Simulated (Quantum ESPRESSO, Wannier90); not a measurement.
**ZrS (P4/nmm), plane waves to Wannier functions**

```xyz
4
Lattice="3.5877 0.0000 0.0000 0.0000 3.5877 0.0000 0.0000 0.0000 5.5991" Properties=species:S:1:pos:R:3 pbc="T T T"
Zr     0.0000     1.7939    -1.0254
Zr     1.7939     0.0000     1.0254
S      0.0000     1.7939     1.6905
S      1.7939     0.0000    -1.6905
```

Materials Project entry mp-7859; symmetrised, unrelaxed at this level. COD (Crystallography Open Database) has the formula in 2 space groups, this one among them (matched by group alone). Method: PBEsol plane waves in Quantum ESPRESSO 7.5 (PseudoDojo norm-conserving files, 53 Ry, no spin polarisation, no spin-orbit coupling), Bloch states on a 8×8×6 mesh through Γ, Wannier90 4.0.1. Density: 8×8×6 mesh, cold smearing 0.01 Ry.

A tight-binding model is made by disentanglement and projection with no localisation steps (num_iter = 0), so the 16 orbitals stay atom-like: hydrogen-like Zr: d; S: p, axes along x, y, z; frozen window up to 1.50 eV relative to the Fermi level. It follows pw.x to 5.0 meV rms for states up to 1.0 eV relative to the Fermi level. Matrix elements depend on this choice of orbitals and windows.

Problem. What are the on-site energies relative to the Fermi level, and how fast do the hoppings decay?

Solution. 
```tsv
atom	orbitals	energy (eV)
Zr1	dz2	1.26
Zr1	dxz dyz	0.51
Zr1	dx2-y2	0.44
Zr1	dxy	1.70
Zr2	dz2	1.26
Zr2	dxz dyz	0.51
Zr2	dx2-y2	0.44
Zr2	dxy	1.70
S3	pz	-3.64
S3	px py	-3.74
S4	pz	-3.64
S4	px py	-3.74
```

```tsv
distance of the centres (Å)	largest modulus (eV)
2–3	1.7
3–4	0.69
4–5	0.28
5–6	0.17
6–7	0.079
7–8	0.055
8–9	0.048
9–10	0.032
10–11	0.011
11–12	0.0080
12–13	0.0052
```
